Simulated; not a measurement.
Gd (hcp (Mg type), P6_3/mmc) under volume change, r²SCAN+D4 (plane waves, PAW), shape and atoms relaxed at each volume.

| V (Å³/atom) | E − E(relaxed) (meV/atom) | P (GPa) |
|---|---|---|
| 30.523 | 36.6 | 4.12 |
| 31.529 | 15.6 | 2.59 |
| 32.536 | 3.7 | 1.22 |
| 33.542 | 0.0 | 0.00 |
| 34.548 | 3.4 | -1.08 |
| 35.554 | 13.3 | -2.04 |
| 36.561 | 28.9 | -2.90 |

Task: What does a third-order Birch–Murnaghan fit give for V₀, B₀ and B′?

Result: V₀ = 33.54 Å³/atom, B₀ = 38.2 GPa, B′ = 2.9.

The r²SCAN+D4 relaxation kept the symmetry of its start. Spin order of the final state: ferromagnetic, chosen from 2 collinear starts compared on coarse meshes (ties went to the first, and starts can fall back to one state), not a proven ground state. Textbook magnetic order: ferromagnetic. Caveat: open 4f shells can settle in a state that is not the lowest. Other orbital occupations within this spin state were not tried. No Hubbard U is applied. The pairwise dispersion correction was not fitted to metals. Scalar-relativistic: spin–orbit coupling is off unless named, which matters more the heavier the elements.

Potentials: the later of the program's two PAW sets.
